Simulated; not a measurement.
Input:

Input:
```yaml
crystal:
  lattice:
    - [1.5656996594, -5.5402656492, 0.0]
    - [1.5656996594, 5.5402656492, 0.0]
    - [0.0, 0.0, 4.9328502014]
  atoms:
    - { symbol: P, position: [0.0699784355, 0.9300215645, 0.3825738656] }
    - { symbol: P, position: [0.9300215645, 0.0699784355, 0.8825738656] }
    - { symbol: P, position: [0.7971289593, 0.2028710407, 0.2004701433] }
    - { symbol: P, position: [0.2028710407, 0.7971289593, 0.7004701433] }
    - { symbol: W, position: [0.4066959433, 0.5933040567, 0.4999559911] }
    - { symbol: W, position: [0.5933040567, 0.4066959433, 0.9999559911] }
kpoints:
  mp_grid: { grid: [14, 14, 8] }
  band_path:
    path:
      - [[0.0, 0.0, 0.0], [-0.5, 0.5, 0.0], [-0.2699662151, 0.7300337849, 0.0]]  # Γ-Y-C_0
      - [[0.2699662151, 0.2699662151, 0.0], [0.0, 0.0, 0.0], [0.0, 0.0, 0.5], [0.2699662151, 0.2699662151, 0.5]]  # Σ_0-Γ-Z-A_0
      - [[-0.2699662151, 0.7300337849, 0.5], [-0.5, 0.5, 0.5], [-0.5, 0.5, 0.0]]  # E_0-T-Y
      - [[0.0, 0.0, 0.0], [0.0, 0.5, 0.0], [0.0, 0.5, 0.5], [0.0, 0.0, 0.5], [-0.5, 0.5, 0.5]]  # Γ-S-R-Z-T
    npoints: 10
basis: { xc_grid: 2 }
hamiltonian:
  xc: lda
  pseudopotentials: { kind: paw }
scf:
  n_extra_bands: 12
  convergence: { dr2_threshold: 0.0000000001 }
  occupations: { method: gaussian, width: 0.05 }
checkpoint: { write: metal.run }
output:
  forces: true
  stress: true
  eigenvalues: true
  cutoff_correction: 700 eV
  dos:
    e_range: [-15.0, 12.0]
    de: 0.05
    nscf_kmesh: { grid: [21, 21, 13] }
    projected: { site_lists: { cell: [P, W] } }
```

Output (shortened):

```
Pseudopotential: P, paw, valence charge 5
Pseudopotential: W, paw, valence charge 14
Functional definition: SPW92
Crystal: 6 atoms, lattice volume = 85.579 Å³
Basis set: ecut = 420 eV, 1675 PW (Γ), exchange–correlation on 80×80×72 points (8 copies of the dense FFT grid, shifted against one another)
Bands: 36, of which v1, the nominal top of the filled ones, is band 24 counted from 1 (23 counted from 0)
Symmetry: 4 space group operations
Space group: Cmc21 (ITA 36), of the structure as read, at distance tolerance 4.4e-5 Å
k-points: 285 of 1568 (time reversal used)
SCF iter   1: F=—  HF=-23166.619366 eV  |F-HF|=—  |Δ(HF+E_count)|=         —  Δρ=9.98e-3  dr2=1.08e-1  ethr=1.77e-3  ⟨swp⟩=6.0  Hψ=49704  notcnv=0  defer=238
preconditioner: auto → Kerker (q_TF=auto, 2.478 Å⁻¹)
SCF iter   2: F=—  HF=-23166.605372 eV  |F-HF|=—  |Δ(HF+E_count)|=   1.40e-2  Δρ=5.84e-3  dr2=3.93e-2  ethr=2.25e-4  ⟨swp⟩=1.1  Hψ=12569  notcnv=0  defer=657
SCF iter   3: F=—  HF=-23166.597370 eV  |F-HF|=—  |Δ(HF+E_count)|=   8.00e-3  Δρ=5.77e-4  dr2=3.05e-4  ethr=8.19e-5  ⟨swp⟩=2.1  Hψ=13040  notcnv=0  defer=657
SCF iter   4: F=—  HF=-23166.597317 eV  |F-HF|=—  |Δ(HF+E_count)|=   5.28e-5  Δρ=1.25e-4  dr2=1.37e-5  ethr=6.36e-7  ⟨swp⟩=2.1  Hψ=13148  notcnv=0  defer=657
SCF iter   5: F=—  HF=-23166.597314 eV  |F-HF|=—  |Δ(HF+E_count)|=   2.79e-6  Δρ=2.84e-5  dr2=1.20e-6  ethr=2.85e-8  ⟨swp⟩=2.1  Hψ=12501  notcnv=0  defer=657
SCF iter   6: F=—  HF=-23166.597319 eV  |F-HF|=—  |Δ(HF+E_count)|=   4.60e-6  Δρ=5.83e-6  dr2=6.55e-8  ethr=2.51e-9  ⟨swp⟩=2.5  Hψ=12690  notcnv=0  defer=657
SCF iter   7: F=—  HF=-23166.597319 eV  |F-HF|=—  |Δ(HF+E_count)|=   1.19e-8  Δρ=1.15e-6  dr2=1.97e-9  ethr=1.37e-10  ⟨swp⟩=2.1  Hψ=11955  notcnv=0  defer=657
SCF iter   8: F=-23166.597319 eV  HF=-23166.597319 eV  |F-HF|=4.37e-11  |Δ(HF+E_count)|=  3.53e-10  Δρ=2.25e-7  dr2=6.04e-11  ethr=1.00e-12  ⟨swp⟩=9.3  Hψ=53990  notcnv=0
SCF 1 converged in 8 iterations: F = -23166.597319 eV  dr2 = 6.04e-11
NSCF: frozen V_eff on 114 k-points
NSCF: frozen V_eff on 847 k-points
SCF converged after 8 iterations
Free energy (F): -23166.597319 eV
Harris-Foulkes:  -23166.597319 eV  (|F-HF|=4.37e-11)
Internal energy: -23166.595905 eV  (E = F + TS)
E sigma→0 (E₀):  -23166.596612 eV
Entropy (-TS):   -0.001414 eV (-0.236 meV/atom)
Estimated correction to a cutoff of 700 eV: -0.005662 eV
Fermi energy:    15.739683 eV
--- Per-component energies (eV) ---
  E_band       = -186.734964
  E_kinetic    = 1205.480296
  E_local      = -2090.094021  (includes V_loc(G=0)·N_el)
  E_nonlocal   = 152.689925
  E_hartree    = 787.042625
  E_xc         = -784.225605
  E_vxc        = -733.633888  (∫ρ·V_xc dr)
  E_paw        = -18780.642599  (= ΣΔE_a)
  E_vpaw       = -295.262176  (= ΣTr[D̂ρ^β])
  E_aug_tail   = -0.000113  (compensation charges beyond the density's cutoff)
  E_ewald      = -3657.882123
  E_core_change = 1.035712  (= ΣΔE_core)
  E_smearing   = -0.001414  (= −TS)
  E_closure    =  0.000000  (closes the sum)
  Σ components = -23166.597319   (vs F -23166.597319, Δ=0.00e0)
  [band-id]    e_kinetic+e_local+e_nonlocal+2·e_hartree+e_vxc+e_vpaw+e_augmentation_tail = -186.734728   (vs E_band -186.734964, Δ=2.36e-4)
--- Forces (eV/Å), atoms counted from 1 ---
  atom   1  P      0.00000000     0.00121497    -0.00195050
  atom   2  P      0.00000000    -0.00121497    -0.00195050
  atom   3  P      0.00000000     0.00135244     0.00120469
  atom   4  P      0.00000000    -0.00135244     0.00120469
  atom   5  W      0.00000000     0.00005742     0.00074626
  atom   6  W      0.00000000    -0.00005742     0.00074626
  max |Σ_I F_I| component: 8.93e-7 eV/Å
--- Stress (GPa, compression-positive) ---
       -0.000048       0.000000       0.000000
        0.000000       0.007424       0.000000
        0.000000       0.000000       0.005565
  P = ⅓ Tr σ = 0.0043 GPa (0.043 kbar)
--- Band table (eV; the first three rows and the last of 285) ---
  k-point 0: bands = ["-58.2261", "-58.2188", "-22.5805", "-22.5783", "-22.5608", "-22.5275", "-22.4573", "-22.4442", "0.2524", "3.0998", "5.2655", "6.0189", "8.1045", "9.0184", "10.1833", "10.8455", "11.5463", "13.0678", "13.0932", "13.1665", "13.5319", …
  k-point 1: bands = ["-58.2258", "-58.2191", "-22.5798", "-22.5777", "-22.5615", "-22.5312", "-22.4553", "-22.4437", "0.3503", "3.0517", "5.2877", "5.6643", "8.4104", "9.0612", "9.5302", "11.3705", "11.7524", "12.7940", "13.0013", "13.1653", "13.9085", …
  k-point 2: bands = ["-58.2250", "-58.2199", "-22.5776", "-22.5752", "-22.5637", "-22.5405", "-22.4506", "-22.4426", "0.6382", "2.8191", "5.2191", "5.3348", "8.2388", "8.6972", "9.8911", "11.8343", "12.1589", "12.4934", "12.6938", "13.2809", "14.2633", …
  k-point 284: bands = ["-58.2224", "-58.2224", "-22.5706", "-22.5706", "-22.5673", "-22.5673", "-22.4382", "-22.4382", "2.2998", "2.2998", "3.6869", "3.6869", "9.8673", "9.8673", "11.2118", "11.2118", "12.4592", "12.4592", "12.6419", "12.6419", "13.9105", …
```

Cost: about 6 core-minutes (a rough figure) on shared cores.

Space group Cmc2_1. The workflow started from a Materials Project entry (that database holds measured and hypothetical structures alike); the Crystallography Open Database files this formula in space group No. 36, but the cells were not matched. Whether it is the stable phase at ambient conditions was not checked. The cell was relaxed with LDA under the symmetry of its start; whether a distortion lowers the energy is not shown. The run is not spin-polarised. Scalar-relativistic: spin–orbit coupling is off unless named, which matters more the heavier the elements.

Potentials: the later of the program's two PAW sets.

The program is a plane-wave DFT code.
